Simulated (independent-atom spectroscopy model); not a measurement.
Calculated thin-foil intensities (RBEB ionisation, xraylib yields and rates) for an ideal detector. Only a fixed set of main lines is modelled (Kα, Kβ; from Sc Lℓ, Lη, Lα, Lβ1-4,6,15, Lγ1-3; from Gd Mα and Mβ, which are rough), and Siegbahn partners within 80 eV are merged at their weighted mean. Lines under 0.5 % are left out. Conditions: 80 keV beam, spectrum up to 20 keV.

Task: Which composition gives this spectrum?

```
energy (keV)  relative intensity
       0.743                 7.4
       0.760                 1.9
       0.851               100.0
       0.868                27.5
       0.940                 5.3
       1.291                 7.2
       1.328                 2.7
       1.740                18.3
       1.836                0.51
       6.491                 8.8
       7.204                0.72
       7.248                 3.8
       7.370                 1.0
       7.472                88.2
       7.636                 1.5
       8.265                12.0
       8.426                0.66
```

In this model the signal per atom, relative to the largest, is 1.00 for the peak at 0.851, 0.876 for the peak at 6.491, 0.914 for the peak at 1.740.

A. DySiNi₄
B. Dy₃Si₂Ni₆
C. DySi₂Ni₂
D. DySi₂Ni₁₀

Result: D. Assignments: 0.743 Ni Lℓ, 0.760 Ni Lη, 0.851 Ni Lα1,2, 0.868 Ni Lβ1, 0.940 Ni Lβ3,4, 1.291 Dy Mα1,2, 1.328 Dy Mβ, 1.740 Si Kα1,2, 1.836 Si Kβ1,3, 6.491 Dy Lα1,2, 7.204 Dy Lβ4, 7.248 Dy Lβ1, 7.370 Dy Lβ3, 7.472 Ni Kα1,2, 7.636 Dy Lβ2,15, 8.265 Ni Kβ1,3, 8.426 Dy Lγ1. Intensity over signal per atom gives Ni 100.0/1.00 ≈ 100, Dy 8.8/0.876 ≈ 10, Si 18.3/0.914 ≈ 20, in the ratio 10 : 1 : 2.
